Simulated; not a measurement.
PtPb:
```
PtPb
1.0
    4.32162     0.00000     0.00000
   -2.16081     3.74264     0.00000
    0.00000     0.00000     5.52128
Pt Pb
2 2
Direct
  0.00000   0.00000   0.50000
  0.00000   0.00000   0.00000
  0.33333   0.66667   0.25000
  0.66667   0.33333   0.75000
```

This is the r²SCAN-relaxed structure.

All from r²SCAN in a plane-wave PAW code, unless another level is named. Predict the formation energy from the elements (no fitted shifts).

-0.31 eV/atom.

Give the density of states at the Fermi level.

0.48 states/eV per atom (mean over ±0.08 eV).

Space group P6_3/mmc (NiAs type). The first step of the workflow began from a Materials Project structure, measured or hypothetical; the Crystallography Open Database files this formula in space group No. 194, but the cells were not matched. Whether it is the stable phase at ambient conditions was not checked. The r²SCAN relaxation kept the symmetry of its start; its stability against distortions is not shown here. The run is not spin-polarised. The references are the lowest solids computed at this level, not always the standard phases. Scalar-relativistic: spin–orbit coupling is off unless named, which matters more the heavier the elements.

Potentials: the later of the program's two PAW sets.
